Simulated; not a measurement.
Sr$_{2}$MgH$_{6}$:
```cif
data_H6MgSr2
_chemical_formula_sum 'Sr2 Mg1 H6'
_space_group_name_H-M_alt 'P-3m1'
_space_group_IT_number 164
_space_group_name_Hall '-P 3 2"'
_cell_length_a 5.47141
_cell_length_b 5.47141
_cell_length_c 4.18718
_cell_angle_alpha 90.000
_cell_angle_beta 90.000
_cell_angle_gamma 120.000
loop_
_atom_site_label
_atom_site_type_symbol
_atom_site_symmetry_multiplicity
_atom_site_Wyckoff_symbol
_atom_site_fract_x
_atom_site_fract_y
_atom_site_fract_z
_atom_site_occupancy
Sr1 Sr 2 d 0.66667 0.33333 0.26347 1
Mg1 Mg 1 a 0.00000 0.00000 0.00000 1
H1 H 6 i 0.17673 0.35346 0.23478 1
```

Relaxed at zero pressure with DFT-r²SCAN with PAW potentials.

Task: The volume is lowered by 9 % and shape and atoms relax at that volume. What pressure results, and how do the axes share the change?

Result: 5.3 GPa; a -3.2 %, b -3.2 %, c -2.9 %; the energy rises by 16 meV/atom.

Task: The gap sampled on the k-mesh is 3.33 eV before. And after?

Result: 3.42 eV.

Task: Give the new structure.

Result: 
Space group P-3m1 (No. 164); a = b = 5.296 Å, c = 4.067 Å, α = β = 90.00°, γ = 120.00°

| atom | site | symmetry | x | y | z |
|---|---|---|---|---|---|
| Sr | 2d | 3m. | 0.6667 | 0.3333 | 0.2658 |
| Mg | 1a | -3m. | 0.0000 | 0.0000 | 0.0000 |
| H | 6i | .m. | 0.1776 | 0.3553 | 0.2382 |

The phase is kept; no other phase was compared at this pressure.

The workflow started from a Materials Project entry (that database holds measured and hypothetical structures alike); the Crystallography Open Database copy checked does not list it. Its standing as an ambient phase is unchecked. The r²SCAN relaxation kept the symmetry of its start; whether a distortion lowers the energy is not shown. Spin–orbit coupling is left out wherever it is not named.

Potentials: the later of the program's two PAW sets.
